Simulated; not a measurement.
A run. Input:

Input:
```yaml
crystal:
  lattice:
    - [3.8198438908, 0.0, 0.0]
    - [0.0, 3.8198438908, 0.0]
    - [0.0, 0.0, 3.8198438908]
  atoms:
    - { symbol: Cu, position: [0.5, 0.0, 0.0] }
    - { symbol: Cu, position: [0.0, 0.5, 0.0] }
    - { symbol: Cu, position: [0.0, 0.0, 0.5] }
    - { symbol: Pd, position: [0.5, 0.5, 0.5] }
    - { symbol: N, position: [0.0, 0.0, 0.0] }
kpoints:
  mp_grid: { grid: [11, 11, 11] }
basis: { xc_grid: 2 }
hamiltonian:
  xc: pbesol
  pseudopotentials: { kind: paw }
scf:
  occupations: { method: gaussian, width: 0.05 }
relax:
  f_tol: 0.002
  max_steps: 60
  cell: { stress_tol: 0.03 }
output: { eigenvalues: true }
```

Output (shortened):

```
Pseudopotential: Cu, paw, valence charge 19
Pseudopotential: Pd, paw, valence charge 18
Pseudopotential: N, paw, valence charge 5
Functional definition: PBEsol
Crystal: 5 atoms, lattice volume = 55.736 Å³
Basis set: ecut = 420 eV, 1045 PW (Γ), exchange–correlation on 54×54×54 points (8 copies of the dense FFT grid, shifted against one another)
Bands: 48, of which v1, the nominal top of the filled ones, is band 40 counted from 1 (39 counted from 0)
Symmetry: 48 space group operations
Space group: Pm-3m (ITA 221), of the structure as read, at distance tolerance 3.8e-5 Å
k-points: 56 of 1331
SCF iter   1: F=—  HF=-27051.171496 eV  |F-HF|=—  |Δ(HF+E_count)|=         —  Δρ=2.30e-2  dr2=1.72e-1  ethr=1.77e-3  ⟨swp⟩=6.0  Hψ=9334  notcnv=0  defer=8
preconditioner: auto → Resta (q_TF=auto, 2.898 Å⁻¹)
SCF iter   2: F=—  HF=-27051.132222 eV  |F-HF|=—  |Δ(HF+E_count)|=   3.93e-2  Δρ=4.93e-3  dr2=1.29e-2  ethr=2.15e-4  ⟨swp⟩=2.0  Hψ=4527  notcnv=0  defer=141
SCF iter   3: F=—  HF=-27051.128712 eV  |F-HF|=—  |Δ(HF+E_count)|=   3.51e-3  Δρ=3.18e-3  dr2=4.27e-3  ethr=1.61e-5  ⟨swp⟩=2.1  Hψ=4164  notcnv=0  defer=141
SCF iter   4: F=—  HF=-27051.127420 eV  |F-HF|=—  |Δ(HF+E_count)|=   1.29e-3  Δρ=4.22e-4  dr2=7.30e-5  ethr=5.34e-6  ⟨swp⟩=2.1  Hψ=3299  notcnv=0  defer=141
SCF iter   5: F=—  HF=-27051.127449 eV  |F-HF|=—  |Δ(HF+E_count)|=   2.88e-5  Δρ=2.03e-4  dr2=1.53e-5  ethr=9.13e-8  ⟨swp⟩=2.0  Hψ=3913  notcnv=0  defer=141
SCF iter   6: F=—  HF=-27051.127453 eV  |F-HF|=—  |Δ(HF+E_count)|=   3.95e-6  Δρ=6.88e-5  dr2=3.43e-6  ethr=1.91e-8  ⟨swp⟩=3.0  Hψ=5177  notcnv=0  defer=141
SCF iter   7: F=—  HF=-27051.127452 eV  |F-HF|=—  |Δ(HF+E_count)|=   6.25e-7  Δρ=1.41e-5  dr2=1.79e-7  ethr=4.28e-9  ⟨swp⟩=2.0  Hψ=2843  notcnv=0  defer=141
SCF iter   8: F=-27051.127452 eV  HF=-27051.127452 eV  |F-HF|=4.09e-9  |Δ(HF+E_count)|=   3.77e-8  Δρ=2.31e-6  dr2=5.59e-9  ethr=1.25e-10  ⟨swp⟩=8.1  Hψ=9936  notcnv=0
SCF 1 converged in 8 iterations: F = -27051.127452 eV  dr2 = 5.59e-9
relax step   1: F+E_penalty+E_count = -27051.12745226 eV  Δ(F+E_penalty+E_count) = +0.000e0 eV  max|allowed force component| = 0.0 eV/Å  Δτ_max = 0.0000 Å  P = -0.003 GPa  Ω = 55.736 Å³  (8 SCF iters, dr2 threshold 1.00e-7 eV, accepted)
Crystal: 5 atoms, lattice volume = 55.736 Å³
iter 1 solved again at ethr=2.35e-8 eV; its pass at ethr=3.10e-3 eV (dr2=1.88e-5 eV) is discarded
SCF iter   1: F=—  HF=-27051.127467 eV  |F-HF|=—  |Δ(HF+E_count)|=         —  Δρ=2.86e-6  dr2=5.94e-9  ethr=2.35e-8  ⟨swp⟩=3.3  Hψ=16609  notcnv=0
preconditioner: auto → Resta (q_TF=auto, 2.898 Å⁻¹)
SCF iter   2: F=—  HF=-27051.127452 eV  |F-HF|=—  |Δ(HF+E_count)|=   1.49e-5  Δρ=1.61e-6  dr2=2.78e-9  ethr=7.42e-12  ⟨swp⟩=3.0  Hψ=6098  notcnv=0
SCF iter   3: F=—  HF=-27051.127452 eV  |F-HF|=—  |Δ(HF+E_count)|=  5.49e-10  Δρ=7.06e-7  dr2=4.94e-10  ethr=3.47e-12  ⟨swp⟩=1.0  Hψ=2689  notcnv=0
SCF iter   4: F=—  HF=-27051.127452 eV  |F-HF|=—  |Δ(HF+E_count)|=  1.06e-10  Δρ=4.80e-7  dr2=5.52e-11  ethr=1.00e-12  ⟨swp⟩=1.2  Hψ=2724  notcnv=0
iter 5 did not close the SCF: its close was put off for the readings that it lacked (scf_convergence_deferred on its scf_iter line)
SCF iter   5: F=-27051.127452 eV  HF=-27051.127452 eV  |F-HF|=7.28e-12  |Δ(HF+E_count)|=  1.09e-11  Δρ=2.25e-7  dr2=8.48e-12  ethr=1.00e-12  ⟨swp⟩=1.0  Hψ=2688  notcnv=0
iter 6 did not close the SCF: its close was put off for the readings that it lacked (scf_convergence_deferred on its scf_iter line)
SCF iter   6: F=-27051.127452 eV  HF=-27051.127452 eV  |F-HF|=0.00e0  |Δ(HF+E_count)|=  3.64e-12  Δρ=5.25e-8  dr2=4.27e-13  ethr=1.00e-12  ⟨swp⟩=1.0  Hψ=2688  notcnv=0
iter 7 did not close the SCF: its close was put off for the readings that it lacked (scf_convergence_deferred on its scf_iter line)
SCF iter   7: F=-27051.127452 eV  HF=-27051.127452 eV  |F-HF|=0.00e0  |Δ(HF+E_count)|=  3.64e-12  Δρ=1.81e-8  dr2=5.25e-14  ethr=1.00e-12  ⟨swp⟩=1.0  Hψ=2688  notcnv=0
iter 8 did not close the SCF: its close was put off for the readings that it lacked (scf_convergence_deferred on its scf_iter line)
SCF iter   8: F=-27051.127452 eV  HF=-27051.127452 eV  |F-HF|=7.28e-12  |Δ(HF+E_count)|=  3.64e-12  Δρ=6.35e-9  dr2=4.90e-15  ethr=1.00e-12  ⟨swp⟩=1.0  Hψ=2688  notcnv=0
SCF iter   9: F=-27051.127452 eV  HF=-27051.127452 eV  |F-HF|=3.64e-12  |Δ(HF+E_count)|=  3.64e-12  Δρ=1.98e-9  dr2=5.15e-16  ethr=1.00e-12  ⟨swp⟩=2.0  Hψ=7541  notcnv=0
SCF 2 converged in 9 iterations: F = -27051.127452 eV  dr2 = 5.15e-16
relax step   2: F+E_penalty+E_count = -27051.12745226 eV  Δ(F+E_penalty+E_count) = -2.834e-9 eV  max|allowed force component| = 0.0 eV/Å  Δτ_max = 0.0000 Å  P = -0.003 GPa  Ω = 55.736 Å³  stress off target by 3.38e-3 GPa  SCF on the basis re-selected at this …
basis re-selected at this cell: Δ(F+E_penalty+E_count) = -2.834e-9 eV, ΔP = +0.000 GPa vs the last step
the relaxation is at rest under the 48 symmetry operations that the run kept from its start: a minimum is not shown …
SCF converged after 9 iterations
Stability not checked: this state was not tested for a lower state beside it, because too few of the mixer's solves of this state at the end of the SCF gave a …
Free energy (F): -27051.127452 eV
Harris-Foulkes:  -27051.127452 eV  (|F-HF|=3.64e-12)
Internal energy: -27051.127328 eV  (E = F + TS)
E sigma→0 (E₀):  -27051.127390 eV
Entropy (-TS):   -0.000124 eV (-0.025 meV/atom)
Fermi energy:    17.564761 eV
--- Per-component energies (eV) ---
  E_band       = -1208.461088
  E_kinetic    = 1545.219483
  E_local      = -14521.673278  (includes V_loc(G=0)·N_el)
  E_nonlocal   = 1441.457686
  E_hartree    = 6326.896023
  E_xc         = -494.501963
  E_vxc        = -633.712464  (∫ρ·V_xc dr)
  E_paw        = -8684.968120  (= ΣΔE_a)
  E_vpaw       = -1693.545775  (= ΣTr[D̂ρ^β])
  E_aug_tail   = 0.001214  (compensation charges beyond the density's cutoff)
  E_ewald      = -12664.507603
  E_core_change = 0.949229  (= ΣΔE_core)
  E_smearing   = -0.000124  (= −TS)
  E_closure    =  0.000000  (closes the sum)
  Σ components = -27051.127452   (vs F -27051.127452, Δ=0.00e0)
  [band-id]    e_kinetic+e_local+e_nonlocal+2·e_hartree+e_vxc+e_vpaw+e_augmentation_tail = -1208.461088   (vs E_band -1208.461088, Δ=1.52e-7)
--- Forces (eV/Å), atoms counted from 1 ---
  atom   1  Cu     0.00000000     0.00000000     0.00000000
  atom   2  Cu     0.00000000     0.00000000     0.00000000
  atom   3  Cu     0.00000000     0.00000000     0.00000000
  atom   4  Pd     0.00000000     0.00000000     0.00000000
  atom   5  N      0.00000000     0.00000000     0.00000000
  max |Σ_I F_I| component: 0.0 eV/Å
--- Stress (GPa, compression-positive) ---
       -0.003378       0.000000       0.000000
        0.000000      -0.003378       0.000000
        0.000000       0.000000      -0.003378
  P = ⅓ Tr σ = -0.0034 GPa (-0.034 kbar)
--- Band table (eV; the first three rows and the last of 56) ---
  k-point 0: bands = ["-95.3902", "-95.3838", "-95.3838", "-66.3244", "-53.1712", "-53.1712", "-53.1712", "-52.7876", "-52.7876", "-52.7876", "-52.7835", "-52.7835", "-52.7835", "-32.1136", "-32.1136", "-32.1136", "0.2377", "10.3651", "12.1618", "12.1618", …
  k-point 1: bands = ["-95.3901", "-95.3839", "-95.3838", "-66.3244", "-53.1712", "-53.1712", "-53.1711", "-52.7877", "-52.7875", "-52.7875", "-52.7836", "-52.7836", "-52.7835", "-32.1140", "-32.1136", "-32.1136", "0.2706", "10.3769", "11.8430", "11.9946", …
  k-point 2: bands = ["-95.3898", "-95.3843", "-95.3838", "-66.3244", "-53.1711", "-53.1711", "-53.1710", "-52.7879", "-52.7873", "-52.7873", "-52.7839", "-52.7839", "-52.7835", "-32.1150", "-32.1136", "-32.1136", "0.3618", "10.2826", "11.4611", "11.7378", …
  k-point 55: bands = ["-95.3860", "-95.3859", "-95.3859", "-66.3241", "-53.2065", "-53.1521", "-53.1521", "-52.8020", "-52.8020", "-52.8020", "-52.7705", "-52.7705", "-52.7704", "-32.1171", "-32.1171", "-32.1171", "1.5747", "9.0715", "9.0715", "9.0877", …
--- Relaxed structure (1 steps of the walk, 1 accepted, 1 SCFs on fresh bases) ---
  F+E_penalty+E_count = -27051.12745226 eV   max|allowed force component| = 0.0 eV/Å   (the final SCF, on the basis selected at the relaxed cell)
  cell:  # Å, volume = 55.7361 Å³
    - [3.8198438908, 0.0, 0.0]
    - [0.0, 3.8198438908, 0.0]
    - [0.0, 0.0, 3.8198438908]
  atoms:
    - { symbol: Cu, position: [0.5, 0.0, 0.0] }
    - { symbol: Cu, position: [0.0, 0.5, 0.0] }
    - { symbol: Cu, position: [0.0, 0.0, 0.5] }
    - { symbol: Pd, position: [0.5, 0.5, 0.5] }
    - { symbol: N, position: [0.0, 0.0, 0.0] }
```

Cost: roughly 17 core-seconds on shared cores.

The workflow started from a Materials Project entry (that database holds measured and hypothetical structures alike); the Crystallography Open Database copy checked does not list it. Whether it is the stable phase at ambient conditions was not checked. The PBEsol relaxation kept the symmetry of its start; its stability against distortions is not shown here. No spin polarisation was allowed. Scalar-relativistic: spin–orbit coupling is off unless named, which matters more the heavier the elements.

Potentials: the later of the program's two PAW sets.

The program is a plane-wave DFT code.
